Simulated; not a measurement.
Here is the system:

CdIn2Te4:
```cif
data_CdIn2Te4
_chemical_formula_sum 'Cd1 In2 Te4'
_space_group_name_H-M_alt 'P 1'
_space_group_IT_number 1
_cell_length_a 7.73336
_cell_length_b 7.73336
_cell_length_c 7.73336
_cell_angle_alpha 131.428
_cell_angle_beta 131.428
_cell_angle_gamma 71.134
loop_
_space_group_symop_operation_xyz
  'x, y, z'
loop_
_atom_site_label
_atom_site_type_symbol
_atom_site_fract_x
_atom_site_fract_y
_atom_site_fract_z
_atom_site_occupancy
Cd1 Cd 0.00000 0.00000 0.00000 1
In1 In 0.50000 0.50000 0.00000 1
In2 In 0.25000 0.75000 0.50000 1
Te1 Te 0.40885 0.90397 0.04057 1
Te2 Te 0.09603 0.13661 0.50488 1
Te3 Te 0.86339 0.36828 0.95943 1
Te4 Te 0.63172 0.59115 0.49512 1
```

This is the r²SCAN-relaxed structure.

Task: All from the unnamed program at the r²SCAN level (PAW), unless another level is named. Estimate the Bader charges.

Result: Cd +0.59, In +0.82, Te -0.56 e.

Space group I-4. The first step of the workflow began from a Materials Project structure, measured or hypothetical; the Crystallography Open Database files this formula in space group No. 82, but the cells were not matched. Its standing as an ambient phase is unchecked. The cell was relaxed with r²SCAN under the symmetry of its start; its stability against distortions is not shown here. Scalar-relativistic: spin–orbit coupling is off unless named, which matters more the heavier the elements.

Potentials: the later of the program's two PAW sets.
